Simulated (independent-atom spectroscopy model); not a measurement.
Nb₂Al: neutron scattering length density

Material: Nb₂Al, density 6.827 g/cm³ (from a DFT-relaxed cell). Calculated from tabulated bound coherent scattering lengths (real part) and cross sections, with absorption scaled as 1/v; nuclear scattering only.

Input settings:

```yaml
task: "neutron"
elements: ["Nb", "Al"]
counts: [2, 1]
density: 6.827   # g/cm^3
wavelength: 0.5   # A
hydrogen: "none present"
```

Wavelength 0.5 Å.

* Scattering length density: 3.39 × 10⁻⁶ Å⁻²
* Critical q: 0.0131 Å⁻¹
* Absorption coefficient: 0.0136 cm⁻¹
* Incoherent coefficient: 0.000251 cm⁻¹
* N × coherent cross section (no crystal structure): 0.271 cm⁻¹
* 1/e length, absorption and incoherent: 722 mm
* X-ray scattering length density at Cu Kα (rₑNΣf₁, Henke): 51.7 × 10⁻⁶ Å⁻²
